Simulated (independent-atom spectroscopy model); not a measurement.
Simulated ion backscattering from a thin film (Rutherford cross sections with L'Ecuyer screening, mean atomic weights, no energy loss or resonances); ideal resolution, and atoms about as light as the ion give no peak. Conditions: 1 MeV ⁴He ions, scattering angle 170°.

Q: Which composition gives this spectrum?

| energy (keV) | relative intensity |
| --- | --- |
| 253 | 1.5 |
| 752 | 17.7 |
| 900 | 100.0 |

In this model the signal per atom, relative to the largest, is 0.00761 for the peak at 253, 0.177 for the peak at 752, 1.00 for the peak at 900.

A. Sm₂Fe₂C
B. Sm₂Fe₁₇C₂
C. Sm₂Fe₃C₃
D. SmFeC₂

A: D. Assignments: 253 C, 752 Fe, 900 Sm. Intensity over signal per atom gives C 1.5/0.00761 ≈ 200, Fe 17.7/0.177 ≈ 100, Sm 100.0/1.00 ≈ 100, in the ratio 2 : 1 : 1.
